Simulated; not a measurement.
Two runs on ThAs

The cell comes from COD entry 9008741, which wasn't checked; take it as a given geometry.

First run: DFT, PBE, PAW with the program's default frozen-core files, scalar-relativistic.

Command: `dft run input.yaml --threads 1 --pin off --max-ram 2048MiB --backend cpu --events-out ev --progress --plain --runs-dir out` The run took about 19 s on 1 thread of a shared machine.

```yaml
crystal:
  lattice:
    - [0.0, 2.986, 2.986]
    - [2.986, 0.0, 2.986]
    - [2.986, 2.986, 0.0]
  atoms:
    - { symbol: Th, position: [0.0, 0.0, 0.0] }
    - { symbol: As, position: [0.5, 0.5, 0.5] }
kpoints:
  mp_grid: { grid: [10, 10, 10] }
scf:
  occupations: { method: fermi_dirac, width: 0.05 }
hamiltonian:
  xc: pbe
  pseudopotentials: { kind: paw }
output:
  forces: true
  stress: true
  efg: { contact_densities: true }
relax:
  f_tol: 0.005
  max_steps: 80
  cell: {}
```

Result: converged; relaxed volume 27.144 Å³/atom; 30 SCF iterations in all.

No spin–orbit coupling, which matters for the heavy atoms here.

A second input differs as follows:

```diff
@@ -10,5 +10,6 @@
   mp_grid: { grid: [10, 10, 10] }
 scf:
-  occupations: { method: fermi_dirac, width: 0.05 }
+  occupations: { method: fixed }
+  max_iter: 100
 hamiltonian:
   xc: pbe
@@ -21,4 +22,3 @@
   f_tol: 0.005
   max_steps: 80
-  cell: {}
```

Task: What is wrong with it, and what does the program do?

Result: The run refused before any iteration. The log ends:
```
Error: inconsistent input (scf.occupations.method, magnetization): a σ = 0 step fill (method: fixed, or a smearing width below the step floor) cannot realise an odd electron count (27) without a locked total moment — the per-k integer fill puts the same N_el/2 bands in each spin channel; set magnetization.spin_polarized: true with magnetization.spin_locking.lock_magnetization: hard and an odd magnetization.initial_magnetization (the unpaired electron then fills one channel), or use a smearing method with a finite width, such as fermi_dirac
```
